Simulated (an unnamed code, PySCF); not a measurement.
A molecule has these computed properties:

- vertical electron affinity (to the doublet; negative means unbound) (CCSD(T)/CBS(def2-TZVPPD,def2-QZVPPD), the unnamed code; geometry B3LYP-D3(BJ)/def2-TZVP (unnamed code). Frozen core, no spin-orbit coupling) = 1.54 eV
- atomisation energy (CCSD(T)/CBS(def2-TZVPP,def2-QZVPP) + [CCSDT(Q) - CCSD(T)]/def2-TZVPP + [CCSDTQ - CCSDT(Q)]/def2-SVP, the unnamed code; electronic, to ground-state atoms. No spin-orbit coupling) = 56.0 kcal/mol
- highest occupied level (ωB97X/def2-TZVPD, PySCF; gas phase, geometry B3LYP-D3(BJ)/def2-TZVP) = -10.15 eV
- highest occupied level (HF/def2-TZVPD, PySCF; gas phase, geometry B3LYP-D3(BJ)/def2-TZVP) = -10.60 eV
- atomisation energy De (CCSD(T)/CBS(def2-TZVPPD,def2-QZVPPD), the unnamed code; geometry B3LYP-D3(BJ)/def2-TZVP (unnamed code). Frozen core, no spin-orbit coupling) = 232.9 kJ/mol
- highest occupied level (PBE/def2-TZVPD, PySCF; gas phase, geometry B3LYP-D3(BJ)/def2-TZVP) = -6.68 eV
- mean static polarisability (CAM-B3LYP/def2-TZVPD, PySCF; gas phase, geometry B3LYP-D3(BJ)/def2-TZVP) = 49.7 bohr³
- vertical ionisation energy (to the doublet) (CCSD(T)/CBS(def2-TZVPPD,def2-QZVPPD), the unnamed code; geometry B3LYP-D3(BJ)/def2-TZVP (unnamed code). Frozen core, no spin-orbit coupling) = 10.45 eV
- dipole moment (CAM-B3LYP/def2-TZVPD, PySCF; gas phase, geometry B3LYP-D3(BJ)/def2-TZVP) = 1.28 D

### Question
To which candidate do these values belong?
A) HgI+ (SMILES [I][Hg+])
B) BiI2 (SMILES [I][Bi][I], multiplicity 2)
C) HI (SMILES I)
D) ClI (SMILES ClI)

### Answer
D, ClI (SMILES ClI). The others differ: HgI+ (SMILES [I][Hg+]) has vertical electron affinity (to the doublet; negative means unbound) 8.67 eV (CCSD(T)/CBS(def2-TZVPPD,def2-QZVPPD), the unnamed code) and highest occupied level -12.29 eV (PBE/def2-TZVPD, PySCF); HI (SMILES I) has dipole moment 0.45 D (CAM-B3LYP/def2-TZVPD, PySCF; gas phase, geometry B3LYP-D3(BJ)/def2-TZVPD) and mean static polarisability 36.2 bohr³ (CAM-B3LYP/def2-TZVPD, PySCF; gas phase, geometry B3LYP-D3(BJ)/def2-TZVPD); BiI2 (SMILES [I][Bi][I], multiplicity 2) has mean static polarisability 126 bohr³ (CAM-B3LYP/def2-TZVPD, PySCF; gas phase, geometry PBE0-D3(BJ)/def2-SVP) and dipole moment 2.84 D (CAM-B3LYP/def2-TZVPD, PySCF; gas phase, geometry PBE0-D3(BJ)/def2-SVP).
